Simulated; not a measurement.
Zn₄TeSeSO:
```
CELL_PARAMETERS angstrom
      5.47011     0.00000     0.00000
      0.00000     5.49793     0.00000
      0.00000     0.00000     5.52220
ATOMIC_POSITIONS crystal
  Zn 0.29448 0.28080 0.26435
  Zn 0.29448 0.71920 0.73565
  Zn 0.70552 0.28080 0.73565
  Zn 0.70552 0.71920 0.26435
  O  0.50000 0.50000 0.50000
  S  0.50000 0.00000 0.00000
  Se 0.00000 0.50000 0.00000
  Te 0.00000 0.00000 0.50000
```

Relaxed with PBE. Special points in fractions of this cell's reciprocal vectors: Γ (0.000, 0.000, 0.000); X (0.500, 0.000, 0.000); S (0.500, 0.500, 0.000); Y (0.000, 0.500, 0.000); Z (0.000, 0.000, 0.500); U (0.500, 0.000, 0.500); R (0.500, 0.500, 0.500); T (0.000, 0.500, 0.500).

Problem. List the band energies nearest the Fermi level at these points for PBE in a plane-wave PAW code.

Solution. In eV from the Fermi level; about four levels below and three above (degenerate sets whole), none deeper than 8.9 eV; points with the same levels are listed once.

```tsv
k	below	above
Γ	-0.48 -0.22 -0.13 -0.03	2.34 2.74 3.42
X	-2.49 -2.41 -0.68 -0.62	2.67 2.93 3.90
S	-1.71 -1.59 -1.47 -0.80	2.49 3.13 4.08
Y	-2.23 -2.03 -1.01 -0.85	2.47 2.60 4.05
Z	-1.75 -1.64 -1.42 -1.29	1.92 2.77 4.11
U	-2.12 -1.87 -0.97 -0.42	2.50 3.17 3.80
R	-0.83 -0.80 -0.41 -0.01	0.35 2.57 2.85
T	-2.35 -2.24 -0.56 -0.13	2.40 3.25 3.61
```

Space group P222. The start of the workflow was typed in or built on a structure type; neither database checked (COD, Materials Project) lists it. Its standing as an ambient phase is unchecked. Symmetry was held in the PBE relaxation; whether a distortion lowers the energy is not shown. The Fermi level of a semimetal is unsure by some 0.05 eV on such meshes. Spin–orbit coupling is left out wherever it is not named.

Potentials: the earlier of the program's two PAW sets.
